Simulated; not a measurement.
HfO$_{2}$:
```cif
data_Hf4O8
_chemical_formula_sum 'Hf4 O8'
_space_group_name_H-M_alt 'Pca21'
_space_group_IT_number 29
_space_group_name_Hall 'P 2c -2ac'
_cell_length_a 5.24671
_cell_length_b 5.03029
_cell_length_c 5.05928
_cell_angle_alpha 90.000
_cell_angle_beta 90.000
_cell_angle_gamma 90.000
loop_
_space_group_symop_operation_xyz
  'x, y, z'
  '-x, -y, z+1/2'
  '-x+1/2, y, z+1/2'
  'x+1/2, -y, z'
loop_
_atom_site_label
_atom_site_type_symbol
_atom_site_symmetry_multiplicity
_atom_site_Wyckoff_symbol
_atom_site_fract_x
_atom_site_fract_y
_atom_site_fract_z
_atom_site_occupancy
Hf1 Hf 4 a 0.03257 0.26704 0.24859 1
O1 O 4 a 0.36703 0.07004 0.10897 1
O2 O 4 a 0.26784 0.53890 0.49844 1
```

Relaxed at zero pressure with r²SCAN (plane waves, PAW).

Task: The volume is lowered by 9 % and shape and atoms relax at that volume. What pressure results, and how do the axes share the change?

Result: 24.3 GPa; a -2.4 %, b -2.9 %, c -4.0 %; the energy rises by 72 meV/atom.

Task: The gap sampled on the k-mesh is 4.96 eV before. And after?

Result: 5.28 eV.

Task: Give the new structure.

Result: 
Space group Pca2₁ (No. 29); a = 5.1228 Å, b = 4.8847 Å, c = 4.8558 Å, α = β = γ = 90.00°

```csv
atom,site,symmetry,x,y,z
Hf,4a,1,0.0336,0.2701,0.2367
O,4a,1,0.3860,0.0920,0.1335
O,4a,1,0.2547,0.5508,0.4858
```

The phase is kept; no other phase was compared at this pressure.

Space group Pca2_1. Symmetry was held in the r²SCAN relaxation. No spin polarisation was allowed. Scalar-relativistic: spin–orbit coupling is off unless named, which matters more the heavier the elements.

Potentials: the later of the program's two PAW sets.
